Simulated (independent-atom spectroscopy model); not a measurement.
X-ray reflectivity of Al₂O₃ / Pd / BN / CuO / Si

Simulated: specular X-ray reflectivity by Parratt recursion with Névot-Croce roughness and Henke factors; no beam divergence or background; θ is the grazing angle of incidence, not 2θ. Photon energy 8047.8 eV; layers from the top.

```
layer  density (g/cm³)  thickness (nm)  roughness of its top (nm)
Al₂O₃             3.48            5.67                       0.37
   Pd            10.35            2.48                       0.83
   BN             1.93            2.33                       0.72
  CuO             5.45            10.1                       0.64
   Si             2.33       substrate                        0.4
```

```
θ (°)  log₁₀ R
  0.1    -0.01
 0.15    -0.01
  0.2    -0.02
 0.25    -0.04
  0.3    -0.12
 0.35    -0.65
  0.4    -1.22
 0.45    -1.00
  0.5    -1.26
 0.55    -1.79
  0.6    -2.29
 0.65    -2.23
  0.7    -1.90
 0.75    -1.72
  0.8    -1.72
 0.85    -1.88
  0.9    -2.14
 0.95    -2.34
    1    -2.44
 1.05    -2.60
  1.1    -2.90
 1.15    -3.24
  1.2    -3.47
 1.25    -3.69
  1.3    -3.81
 1.35    -3.58
  1.4    -3.46
 1.45    -3.60
  1.5    -4.13
 1.55    -5.41
  1.6    -4.47
 1.65    -4.33
  1.7    -4.77
 1.75    -5.53
  1.8    -4.65
 1.85    -4.49
  1.9    -4.81
 1.95    -5.88
    2    -5.11
 2.05    -4.79
```

The reflectivity stays below one half from 0.35° on. Away from its ends the grid shows 6 minima deeper than 0.02 in log₁₀ R, and log₁₀ R is -4.8 at 2.05°.
